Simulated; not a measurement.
AcAs2 (fluorite structure): a workflow

Computed with an electronic-structure code (plane waves, PAW, 600 eV cutoff): PBEsol, scalar-relativistic, no spin polarisation, Γ-centred 8×8×8 mesh, 0.05 eV Gaussian smearing; PAW files: the program's generated set soft_2.

This is a trial structure made by placing the elements on a prototype's sites, so it needn't be the stable form.

Starting cell:

```yaml
crystal:
  lattice:
    - [0.00000, 3.92890, 3.92890]
    - [3.92890, 0.00000, 3.92890]
    - [3.92890, 3.92890, 0.00000]
  atoms:
    - { symbol: Ac, position: [0.00000, 0.00000, 0.00000] }
    - { symbol: As, position: [0.25000, 0.25000, 0.25000] }
    - { symbol: As, position: [0.75000, 0.75000, 0.75000] }
```

The runs in order:

```tsv
run	level	k-mesh	kind	V (Å³/atom)	P (GPa)	E − E(final) (meV/atom)	gap on the mesh (eV)
1	PBEsol	8×8×8	fixed cell	40.43	-8.0	243.0	metal
2	PBEsol	8×8×8	fixed cell	38.41	-7.3	146.0	metal
3	PBEsol	8×8×8	fixed cell	36.49	-6.3	64.4	metal
4	PBEsol	8×8×8	fixed cell	34.67	-5.0	0.0	metal
```

At this volume the pressure is -5.0 GPa, so the search was stopped short, and this level's equilibrium lies at a smaller volume.

The final structure (symmetry read at 0.01 Å). Symmetry: Fm-3m, No. 225, cubic system. The conventional cell has a = 7.465 Å, b = 7.465 Å, c = 7.465 Å, α = 90.00°, β = 90.00°, γ = 90.00°. Ac (site symmetry m-3m) has 8 As at 3.23 Å as nearest neighbours. As (site symmetry -43m) is surrounded by 4 Ac at 3.23 Å. (Neighbours are counted to 15 % beyond the shortest distance.)

```tsv
atom	site	symmetry	x	y	z
Ac	4a	m-3m	0.0000	0.0000	0.0000
As	8c	-43m	0.2500	0.7500	0.7500
```

At the final geometry the gap, band path included, is zero (metallic). The runs in the table took roughly 1 core-minutes.

**Why it comes out so.**

The calculation's cell holds 51 valence electrons, an odd number. Without magnetic order each band takes two, so one stays part-filled and the crystal must be a metal. A formal count (Ac³⁺, As³⁻) falls 3 electrons a formula unit short of closing the anions' shells, so the anion bands keep holes, which fits the metal found.

These numbers lack spin–orbit coupling. Spin polarisation wasn't tried.
